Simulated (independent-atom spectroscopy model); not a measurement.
Simulated for a thin foil from relativistic binary-encounter-Bethe cross sections with tabulated yields, Coster-Kronig feeding and branching; no absorption or detector response. Only a fixed set of main lines is modelled (Kα, Kβ; from Sc Lℓ, Lη, Lα, Lβ1-4,6,15, Lγ1-3; from Gd Mα and Mβ, which are rough), and Siegbahn partners within 80 eV are merged at their weighted mean. Lines under 0.5 % are left out. Conditions: 60 keV beam, spectrum up to 20 keV.

Question: Every element of the compound shows at least one peak. Which elements are present, and in what ratio?

```
energy (keV)  relative intensity
       1.487               100.0
       1.554                 1.3
       2.377                 1.0
       2.696                26.9
       2.834                 9.7
       2.906                 2.2
       3.001                 1.8
       3.144                0.66
```

In this model the signal per atom, relative to the largest, is 0.826 for the peak at 1.487, 1.00 for the peak at 2.696.

Answer: Al₉Rh₂. Assignments: 1.487 Al Kα1,2, 1.554 Al Kβ1,3, 2.377 Rh Lℓ, 2.696 Rh Lα1,2, 2.834 Rh Lβ1, 2.906 Rh Lβ3,4, 3.001 Rh Lβ2,15, 3.144 Rh Lγ1. Intensity over signal per atom gives Al 100.0/0.826 ≈ 120, Rh 26.9/1.00 ≈ 27, in the ratio 9 : 2.
